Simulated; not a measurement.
Task: AlCr$_{2}$C in space group P6_3/mmc (No. 194; Al on 2d, Cr on 4f, C on 2a) is relaxed with LDA (plane waves, PAW). What lattice parameters of the conventional cell result?

Result: a = 2.791 Å, c = 12.473 Å.

Task: Give the free coordinates with the occupied sites.

Result: In one choice of origin and axes:

```csv
atom,site,symmetry,x,y,z
Al,2d,-6m2,0.6667,0.3333,0.2500
Cr,4f,3m.,0.3333,0.6667,0.0846
C,2a,-3m.,0.0000,0.0000,0.0000
```

Task: Is it a metal or does it have a gap at this level?

Result: No gap at this level.

The LDA relaxation kept the symmetry of its start; of distortions, only those at the zone centre were tested. The run is not spin-polarised.

Potentials: the later of the program's two PAW sets.
